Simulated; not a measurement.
Ni:
```yaml
crystal:
  lattice:
    - [0.00000, 1.74022, 1.74022]
    - [1.74022, 0.00000, 1.74022]
    - [1.74022, 1.74022, 0.00000]
  atoms:
    - { symbol: Ni, position: [0.00000, 0.00000, 0.00000] }
```

Relaxed with r²SCAN. The run started spin-polarised and ended ferromagnetic.

Q: Map the spin density (μB/Å³) on the plane through (0.000, 0.000, 0.000) spanned by u = [1, 1, 0] and v = [1, -1, 0] in lattice vectors, from r²SCAN (plane waves, PAW).

A: x is the fraction of u, y of v (the angle between them is 90°; rows are the nearest grid lines); atoms in the plane: Ni at (0.00, 0.00), Ni at (0.50, 0.50).
```
y \ x    0.000  0.0952   0.190   0.286   0.381   0.476   0.524   0.619   0.714   0.810   0.905    1.00
------  ------  ------  ------  ------  ------  ------  ------  ------  ------  ------  ------  ------
1.00      3.87   0.837   0.046  -0.017  -0.019  -0.016  -0.016  -0.019  -0.017   0.046   0.837    3.87
0.938     3.03   0.694   0.040  -0.017  -0.016  -0.011  -0.011  -0.016  -0.017   0.040   0.694    3.03
0.875     1.53   0.417   0.024  -0.017  -0.007   0.008   0.008  -0.007  -0.017   0.024   0.417    1.53
0.750    0.204   0.087  -0.005  -0.012   0.052   0.193   0.193   0.052  -0.012  -0.005   0.087   0.204
0.688    0.066   0.025  -0.013  -0.006   0.125   0.536   0.536   0.125  -0.006  -0.013   0.025   0.066
0.625    0.009  -0.003  -0.017   0.002   0.236    1.39    1.39   0.236   0.002  -0.017  -0.003   0.009
0.562   -0.011  -0.014  -0.019   0.010   0.361    2.72    2.72   0.361   0.010  -0.019  -0.014  -0.011
0.438   -0.011  -0.014  -0.019   0.010   0.361    2.72    2.72   0.361   0.010  -0.019  -0.014  -0.011
0.375    0.009  -0.003  -0.017   0.002   0.236    1.39    1.39   0.236   0.002  -0.017  -0.003   0.009
0.312    0.066   0.025  -0.013  -0.006   0.125   0.536   0.536   0.125  -0.006  -0.013   0.025   0.066
0.250    0.204   0.087  -0.005  -0.012   0.052   0.193   0.193   0.052  -0.012  -0.005   0.087   0.204
0.125     1.53   0.417   0.024  -0.017  -0.007   0.008   0.008  -0.007  -0.017   0.024   0.417    1.53
0.0625    3.03   0.694   0.040  -0.017  -0.016  -0.011  -0.011  -0.016  -0.017   0.040   0.694    3.03
0.000     3.87   0.837   0.046  -0.017  -0.019  -0.016  -0.016  -0.019  -0.017   0.046   0.837    3.87
```

The density is the valence pseudo-density with augmentation charge, so density and ELF within about 1 Å of a nucleus are not all-electron values.

Space group Fm-3m (fcc (Cu type)). Symmetry was held in the r²SCAN relaxation. The final state is ferromagnetic, chosen from 3 collinear starts compared on coarse meshes (ties went to the first, and starts can fall back to one state), not a proven ground state. Textbook magnetic order: ferromagnetic. Other orbital occupations within this spin state were not tried. For itinerant 3d metals, meta-GGAs of the SCAN family and hybrids are commonly reported to give too large moments.

Potentials: the earlier of the program's two PAW sets. The files were generated under PBE; for other functionals the program regenerates the frozen cores, and for LDA and PBEsol the local potential too.
